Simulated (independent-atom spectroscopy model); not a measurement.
## Photoelectron survey of In₂Si₂O₇

Material: In₂Si₂O₇, density 5.052 g/cm³ (from a cell in the Crystallography Open Database). Simulated survey. Each area is atoms × Dirac-Hartree-Slater cross section × dipole angular factor (unpolarised light) × TPP-2M mean free path, with flat transmission and tabulated elemental binding energies, so there are no chemical shifts. The TPP-2M gap parameter is set to 0, which shortens the paths if the solid is an insulator. Listed are full shells bound by more than 14 eV, with kinetic energy above 150 eV and area above 1 % of the strongest (a doublet is listed only if both partners pass the cuts on binding and kinetic energy, and then whole if its stronger partner passes 1 %); Auger lines and the 2s levels of N, O and F are left out, and shallow levels are bands in real solids.

Conditions: photon energy 1486.7 eV, 54.7° between source and analyser.

```
binding energy (eV)  assignment  relative intensity
               16.9    In 4d5/2                13.3
               17.7    In 4d3/2                 9.2
               73.5       In 4p                23.6
               99.2    Si 2p3/2                 5.1
               99.8    Si 2p1/2                 2.6
              122.9       In 4s                 7.0
              149.7       Si 2s                 8.8
              443.9    In 3d5/2               100.0
              451.4    In 3d3/2                68.7
              532.0        O 1s                72.9
              665.3    In 3p3/2                57.7
              703.2    In 3p1/2                27.4
              827.2       In 3s                17.7
```
